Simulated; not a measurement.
Ga$_{3}$Sn: reading a single point

```yaml
crystal:
  lattice:
    - [5.17844, 0.00000, 0.00000]
    - [0.00000, 5.17844, 0.00000]
    - [0.00000, 0.00000, 5.17844]
  atoms:
    - { symbol: Ga, position: [0.25000, 0.00000, 0.50000] }
    - { symbol: Ga, position: [0.50000, 0.75000, 0.00000] }
    - { symbol: Ga, position: [0.75000, 0.00000, 0.50000] }
    - { symbol: Ga, position: [0.50000, 0.25000, 0.00000] }
    - { symbol: Ga, position: [0.00000, 0.50000, 0.75000] }
    - { symbol: Ga, position: [0.00000, 0.50000, 0.25000] }
    - { symbol: Sn, position: [0.00000, 0.00000, 0.00000] }
    - { symbol: Sn, position: [0.50000, 0.50000, 0.50000] }
```

Method: PBE, no spin polarisation; PAW, plane waves to 420 eV, 7×7×7 Γ-centred mesh, fermi-dirac occupations (width 0.046 eV), atoms fixed.

(1) How is the charge shared?

(2) Is the cell too large or too small?

(3) Metal or insulator?

(4) What is the formation energy?

Origin: a known structure type with other elements, at an estimated volume, so it need not be a known compound. Caveats: atoms or cell far from equilibrium.

## Answers

(1) Bader charges in e: Ga -0.01, Sn +0.02. In the mean Sn gives up most and Ga takes most.

(2) The pressure is 19.2 GPa (compression positive), so with the atoms held at these fractions the cell would first expand.

(3) It is a metal, with about 3.6 states/eV a cell as the mean within 0.25 eV of the Fermi level, mostly Ga p (50 %), Ga s (22 %) and Sn p (17 %).

(4) 0.30 eV an atom against the elements' usual phases (free molecules for gases, crystals otherwise, with no correction for O₂ or N₂), so at this geometry it isn't bound against them. Relaxing would lower it.

The run behind this (8 atoms in its input) needed 66 s (wall time) on one thread (processor not recorded). The program was a development build.
